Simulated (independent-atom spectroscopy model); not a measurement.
# Ion backscattering of KBaEuWO₆

Material: KBaEuWO₆, density 6.488 g/cm³ (from a DFT-relaxed cell). Calculated for a thin film: kinematic factor at the mean atomic weight, Rutherford cross section in the laboratory frame with L'Ecuyer screening, area = atoms × cross section. Energy loss, isotope splitting and nuclear resonances are left out, resolution is ideal, and atoms about as light as the ion give no peak.

Conditions: 1.5 MeV ⁴He ions, scattering angle 150°.

```
energy (keV)  assignment  relative intensity  kinematic factor  cross section (b/sr)
         577           O                 6.4            0.3848                 0.151
        1022           K                 6.6            0.6815                 0.935
        1345          Ba                57.6            0.8969                  8.17
        1360          Eu                72.7            0.9064                  10.3
        1383           W               100.0            0.9219                  14.2
```
